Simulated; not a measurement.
CsPbBr₃:
Space group Pnma (No. 62); a = 8.3918 Å, b = 11.6412 Å, c = 7.9792 Å, α = 90.00°, β = 90.00°, γ = 90.00°

```csv
atom,site,symmetry,x,y,z
Cs,4c,.m.,0.0673,0.7500,0.4782
Pb,4a,-1,0.0000,0.0000,0.0000
Br,4c,.m.,0.0118,0.2500,0.0743
Br,8d,1,0.2019,0.0386,0.6973
```

Relaxed at zero pressure with PBEsol in a plane-wave PAW code.

**Question.** The volume is raised by 3 % and shape and atoms relax at that volume. What pressure results, and how do the axes share the change?

**Answer.** -0.5 GPa; a 0.8 %, b 0.8 %, c 1.4 %; the energy rises by 2 meV/atom.

**Question.** The gap sampled on the k-mesh is 1.85 eV before. And after?

**Answer.** 1.88 eV.

**Question.** Give the new structure.

**Answer.** 
Space group Pnma (No. 62); a = 8.456 Å, b = 11.735 Å, c = 8.091 Å, α = β = γ = 90.00°

```tsv
atom	site	symmetry	x	y	z
Cs	4c	.m.	0.0627	0.7500	0.4802
Pb	4a	-1	0.0000	0.0000	0.0000
Br	4c	.m.	0.0144	0.2500	0.0708
Br	8d	1	0.2059	0.0369	0.7024
```

The phase is kept; no other phase was compared at this pressure.

Symmetry was held in the PBEsol relaxation. Spin–orbit coupling is left out wherever it is not named.

Potentials: the later of the program's two PAW sets.
